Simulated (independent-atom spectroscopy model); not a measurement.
**Electron backscattering and penetration of Sr₃NbN₃**

Material: Sr₃NbN₃, density 4.363 g/cm³ (from a DFT-relaxed cell). Monte Carlo simulation with 6000 electron tracks, free-atom Dirac elastic cross sections and the Joy-Luo stopping power; no straggling, secondaries or channelling.

Beam tilt 30° from the normal.

```tsv
beam (keV)	backscatter coefficient	mean exit energy / beam energy	depth holding 99 % of tracks (nm)	median deposition depth (nm)	radius holding 90 % of exits (nm)
10	0.37	0.72	670	200	380
25	0.38	0.73	3000	880	1700
50	0.38	0.72	9700	2800	5700
```

Run: 2.8 s of CPU time on 1 thread of Intel(R) Xeon(R) Processor @ 2.60GHz (shared host), peak memory 0.87 GiB.
